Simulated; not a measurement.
Starting cell, KYO2 (space group R-3m):

```
CELL_PARAMETERS angstrom
      1.71830     0.99206     6.14779
     -1.71830     0.99206     6.14779
      0.00000    -1.98412     6.14779
ATOMIC_POSITIONS crystal
  K  0.00000 0.00000 0.00000
  Y  0.50000 0.50000 0.50000
  O  0.22888 0.22888 0.22888
  O  0.77112 0.77112 0.77112
```

Scan: atom 3 (O, nearest neighbour Y at 2.292 Å; its periodic images, 3.4 Å or more away, move with it) is displaced along Cartesian z, direction (0.000, 0.000, 1.000) in Cartesian axes, by s. The other atoms stay.

These are PBEsol (plane waves to 420 eV, PAW, scalar-relativistic) values and carry that method's errors. k mesh 9×9×9 (Γ-centred), Fermi-Dirac smearing 0.05 eV. E stands for the smeared free energy. KYO2 is run without spin polarisation. KYO2 was relaxed with its symmetry unable to fall. This structure of KYO2 comes from the Materials Project and wasn't matched to a measured cell, so whether it has been observed is unchecked. ΔE is measured from the undisplaced structure.

```
s (Å)   ΔE (meV/cell)
------  -------------
-0.690           2094
-0.552       withheld
-0.414            792
-0.276            354
-0.138             88
0.000               0
0.138              85
0.276             334
0.414             732
0.552            1269
0.690            1931
```

Fit a polynomial form (powers 2, 3, 4) to the given rows and predict ΔE at s = -0.552.

Least squares on the 10 given rows: ΔE = (4541)·s² + (-263.2)·s³ + (-666.2)·s⁴, in meV/cell with s in Å; root-mean-square residual 6.7 meV/cell. At -0.552 the fit gives 1366 meV/cell; the calculation gives 1384 meV/cell, so the interpolation is off by -18 (-1.3 %). The quadratic term alone would give 1384 meV/cell.

(For displaced atoms, the force is minus the slope of the energy, and its curvature is a force constant, which sets phonon frequencies.)
